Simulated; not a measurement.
Relaxed Nb2C (space group Pnma):

```
CELL_PARAMETERS angstrom
     10.80933     0.00000     0.00000
      0.00000     3.05695     0.00000
      0.00000     0.00000     4.91748
ATOMIC_POSITIONS crystal
  Nb 0.29601 0.75000 0.73587
  Nb 0.70399 0.25000 0.26413
  Nb 0.20399 0.25000 0.23587
  Nb 0.79601 0.75000 0.76413
  Nb 0.54503 0.25000 0.75369
  Nb 0.45497 0.75000 0.24631
  Nb 0.95497 0.75000 0.25369
  Nb 0.04503 0.25000 0.74631
  C  0.37525 0.25000 0.99143
  C  0.62475 0.75000 0.00857
  C  0.12475 0.75000 0.49143
  C  0.87525 0.25000 0.50857
```

The atoms are displaced by Q × the pattern below (from a DFPT mode at Γ, largest move 1; Q in Å), at fixed cell.

```json
[
 {"atom": "Nb1", "x": "0.769", "y": "0.000", "z": "0.639"},
 {"atom": "Nb2", "x": "0.769", "y": "0.000", "z": "0.639"},
 {"atom": "Nb3", "x": "0.769", "y": "0.000", "z": "-0.639"},
 {"atom": "Nb4", "x": "0.769", "y": "0.000", "z": "-0.639"},
 {"atom": "Nb5", "x": "-0.802", "y": "0.000", "z": "-0.264"},
 {"atom": "Nb6", "x": "-0.802", "y": "0.000", "z": "-0.264"},
 {"atom": "Nb7", "x": "-0.802", "y": "0.000", "z": "0.264"},
 {"atom": "Nb8", "x": "-0.802", "y": "0.000", "z": "0.264"},
 {"atom": "C9", "x": "0.254", "y": "0.000", "z": "-0.022"},
 {"atom": "C10", "x": "0.254", "y": "0.000", "z": "-0.022"},
 {"atom": "C11", "x": "0.254", "y": "0.000", "z": "0.022"},
 {"atom": "C12", "x": "0.254", "y": "0.000", "z": "0.022"}
]
```

Computed with LDA (plane waves to 420 eV, PAW, scalar-relativistic). k mesh 4×12×8 (Γ-centred), Fermi-Dirac smearing 0.05 eV. The energy includes the smearing's −TS. With partly filled bands, energies and forces of such displacements shift with the k mesh and the smearing. Nb2C is run without spin polarisation. Nb2C was relaxed with its symmetry unable to fall. This structure of Nb2C comes from the Materials Project and wasn't matched to a measured cell, so whether it has been observed is unchecked. ΔE is measured from the undisplaced structure.

```json
[
 {"Q (Å)": "-0.180", "ΔE (meV/cell)": "3408"},
 {"Q (Å)": "-0.120", "ΔE (meV/cell)": "1541"},
 {"Q (Å)": "-0.060", "ΔE (meV/cell)": "389"},
 {"Q (Å)": "0.000", "ΔE (meV/cell)": "0"},
 {"Q (Å)": "0.060", "ΔE (meV/cell)": "389"},
 {"Q (Å)": "0.120", "ΔE (meV/cell)": "1541"},
 {"Q (Å)": "0.180", "ΔE (meV/cell)": "3408"}
]
```

### Question
Which DFPT wavenumber at Γ belongs to this mode?
A) 232 cm⁻¹
B) 303 cm⁻¹
C) 649 cm⁻¹
D) 174 cm⁻¹

### Answer
B, 303 cm⁻¹. The curvature of the scan gives 303 cm⁻¹

(For displaced atoms, the force is minus the slope of the energy, and its curvature is a force constant, which sets phonon frequencies.)
